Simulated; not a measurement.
TiAl$_{3}$:
```cif
data_Al3Ti
_chemical_formula_sum 'Ti1 Al3'
_space_group_name_H-M_alt 'P 1'
_space_group_IT_number 1
_cell_length_a 5.09689
_cell_length_b 5.09689
_cell_length_c 5.09689
_cell_angle_alpha 135.677
_cell_angle_beta 135.677
_cell_angle_gamma 64.479
loop_
_space_group_symop_operation_xyz
  'x, y, z'
loop_
_atom_site_label
_atom_site_type_symbol
_atom_site_fract_x
_atom_site_fract_y
_atom_site_fract_z
_atom_site_occupancy
Ti1 Ti 0.00000 0.00000 0.00000 1
Al1 Al 0.50000 0.50000 0.00000 1
Al2 Al 0.75000 0.25000 0.50000 1
Al3 Al 0.25000 0.75000 0.50000 1
```

Relaxed with PBE.

Problem. Decompose the optical modes at the zone centre into irreducible representations, and say which are infrared and Raman allowed.

Solution. Point group 4/mmm: Γ_opt = 2A2u + B1g + Eg + 2Eu. Infrared: A2u, Eu. Raman: B1g, Eg.

Problem. Assign frequencies (DFPT, DFT-PBE with PAW potentials).

Solution. A2u 195, Eu 220, B1g 252, A2u 318, Eg 331, Eu 342 cm⁻¹.

Subscripts of B labels follow the axes of the standard setting.

Space group I4/mmm. The PBE relaxation kept the symmetry of its start; of distortions, only those at the zone centre were tested. No spin polarisation was allowed. As this level gives no gap, phonon frequencies hold no LO–TO term and depend on the k-mesh and smearing (Fermi–Dirac, 0.1 eV here).

Potentials: the later of the program's two PAW sets.
